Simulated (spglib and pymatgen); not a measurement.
```
SiNi2
1.0
    4.92874     0.00000     0.00000
    0.00000     3.69733     0.00000
    0.00000     0.00000     7.00207
Si Ni
4 8
Cartesian
  1.43328   0.92433   4.29465
  3.49546   2.77300   2.70742
  1.03109   2.77300   0.79361
  3.89765   0.92433   6.20846
  2.25677   0.92433   2.04986
  2.67197   2.77300   4.95221
  0.20760   2.77300   5.55089
  4.72114   0.92433   1.45118
  1.62082   0.92433   6.57879
  3.30792   2.77300   0.42328
  0.84355   2.77300   3.07776
  4.08519   0.92433   3.92431
```

Give the reciprocal lattice vectors (with 2π) and the volume of the Brillouin zone.

rows in 1/Å:
```
1.2748  0.0000  0.0000
0.0000  1.6994  0.0000
0.0000  0.0000  0.8973
```

Zone volume 1.944 Å⁻³.

How many irreducible k-points remain of a Γ-centred 5×6×3 mesh, with time reversal?

24 of 90.

The structure is the DFT-relaxed one (GGA, GGA+U or r2SCAN) of Materials Project entry mp-1118. Analysis: spglib and pymatgen, 0.01 Å.
